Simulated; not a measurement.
**Fields on a plane of AlP (zinc blende)**

```yaml
crystal:
  lattice:
    - [0.00000, 2.73917, 2.73917]
    - [2.73917, 0.00000, 2.73917]
    - [2.73917, 2.73917, 0.00000]
  atoms:
    - { symbol: P, position: [0.25000, 0.25000, 0.25000] }
    - { symbol: Al, position: [0.00000, 0.00000, 0.00000] }
```

The slice is a {100} plane (indices of the conventional cell) through the point (0.250, 0.250, 0.250) (fractional), spanned by u = [100] and v = [0 1 -1] in vectors of this cell: u (3.87 Å) and v (3.87 Å, at 90° to u). It covers one period; positions are fractions (u, v).

Atoms on it: P at (0.00, 0.00).

All values below come from r2SCAN (plane waves to 500 eV, PAW, scalar-relativistic). k mesh 10×10×10. These are valence fields of a PAW run, semicore shells included where kept as valence: close to a nucleus they are smooth pseudo fields. AlP was relaxed with its symmetry unable to fall. The PAW data are the program's earlier set.

| v \ u | 0.00 | 0.12 | 0.25 | 0.38 | 0.50 | 0.62 | 0.75 | 0.88 |
|---|---|---|---|---|---|---|---|---|
| 0.88 | x | 0.71 | 0.81 | 0.57 | 0.18 | 0.57 | 0.81 | 0.71 |
| 0.75 | 0.85 | 0.81 | 0.66 | 0.29 | 0.08 | 0.29 | 0.66 | 0.81 |
| 0.62 | 0.66 | 0.57 | 0.29 | 0.07 | 0.03 | 0.07 | 0.29 | 0.57 |
| 0.50 | 0.24 | 0.18 | 0.08 | 0.03 | 0.01 | 0.03 | 0.08 | 0.18 |
| 0.38 | 0.66 | 0.57 | 0.29 | 0.07 | 0.03 | 0.07 | 0.29 | 0.57 |
| 0.25 | 0.85 | 0.81 | 0.66 | 0.29 | 0.08 | 0.29 | 0.66 | 0.81 |
| 0.12 | x | 0.71 | 0.81 | 0.57 | 0.18 | 0.57 | 0.81 | 0.71 |
| 0.00 | x | x | 0.85 | 0.66 | 0.24 | 0.66 | 0.85 | x |

Values: electron localisation function (ELF). Points within 0.5 Å of a nucleus are blanked (x), as the pseudised field means little there.

```tsv
v \ u	0.00	0.08	0.17	0.25	0.33	0.42	0.50	0.58	0.67	0.75	0.83	0.92
0.88	x	x	x	0.1	4.0	4.4	4.2	4.4	4.0	0.1	x	x
0.75	x	-1.9	2.0	4.6	5.5	5.5	5.4	5.5	5.5	4.6	2.0	-1.9
0.62	3.7	4.0	4.9	5.6	6.0	6.1	6.1	6.1	6.0	5.6	4.9	4.0
0.50	3.5	3.8	4.6	5.4	5.9	6.1	6.2	6.1	5.9	5.4	4.6	3.8
0.38	3.7	4.0	4.9	5.6	6.0	6.1	6.1	6.1	6.0	5.6	4.9	4.0
0.25	x	-1.9	2.0	4.6	5.5	5.5	5.4	5.5	5.5	4.6	2.0	-1.9
0.12	x	x	x	0.1	4.0	4.4	4.2	4.4	4.0	0.1	x	x
0.00	x	x	x	x	2.9	3.7	3.5	3.7	2.9	x	x	x
```

Values: electrostatic potential energy of an electron, from the cell's mean, in eV. Points within 1 Å of a nucleus are blanked (x), as the pseudised field means little there. The zero, the cell's mean, hangs on the PAW cores.
